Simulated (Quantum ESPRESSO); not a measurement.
Field gradients of Mg(AlC)$_{2}$ from a PBE PAW density (pw.x of a modified build of Quantum ESPRESSO, JTH datasets) with the all-electron reconstruction of Petrilli and co-workers. The input of pw.x:

```
&CONTROL
  calculation = 'scf'
  prefix = 'x'
  pseudo_dir = './pseudo'
  outdir = './out'
  tprnfor = .true.
/
&SYSTEM
  ibrav = 0
  nat = 5
  ntyp = 3
  ecutwfc = 40
  ecutrho = 160
  occupations = 'fixed'
  nbnd = 16
/
&ELECTRONS
  conv_thr = 1e-11
/
ATOMIC_SPECIES
Mg 24.305 Mg.GGA_PBE-JTH.UPF
Al 26.982 Al.GGA_PBE-JTH.UPF
C 12.011 C.GGA_PBE-JTH.UPF
CELL_PARAMETERS angstrom
    3.424556484544     0.000000000000     0.000000000000
   -1.712278242272     2.965752912309     0.000000000000
    0.000000000000     0.000000000000     5.707245600000
ATOMIC_POSITIONS crystal
Mg     0.000000000000     0.000000000000     0.000000000000
Al     0.666666666667     0.333333333333     0.350127638000
Al     0.333333333333     0.666666666667     0.649872362000
C      0.333333333333     0.666666666667     0.270047142000
C      0.666666666667     0.333333333333     0.729952858000
K_POINTS automatic
8 8 4 0 0 0
```
The cell was made here from a computed Materials Project entry: strained by -2 % along the unique axis and by +1 % across it, atoms relaxed (PBE without dispersion, pw.x of Quantum ESPRESSO, symmetry kept). The parent is Mg(AlC)2 in P-3m1; whether this form has been observed was not checked. Stability against distortions was not tested.

Vzz is the sum of three terms, each taken along its main axis: the smooth valence density, the ions (nucleus and frozen core) with the augmentation charges of all other spheres, and the all-electron minus smooth density in the atom's own sphere. The split hangs on the datasets.  Cores are frozen. Against all-electron runs on small test molecules, this scheme's |Vzz| missed by −7 % on Al, +9 % on C. Mg had no test against all-electron runs.

| site | smooth valence density | ions and other spheres | own sphere | Vzz (a.u.) |
|---|---|---|---|---|
| Mg (atom 1) | -0.043 | 0.044 | … | … |
| Al (atoms 2, 3) | 0.066 | -0.044 | … | … |
| C (atoms 4, 5) | 0.060 | -0.037 | … | … |

Task: Some entries are withheld; supply them.

Result: 
- Mg (atom 1), own sphere: -0.026
- Mg (atom 1), Vzz (a.u.): -0.025
- Al (atoms 2, 3), own sphere: 0.153
- Al (atoms 2, 3), Vzz (a.u.): 0.176
- C (atoms 4, 5), own sphere: 0.030
- C (atoms 4, 5), Vzz (a.u.): 0.053
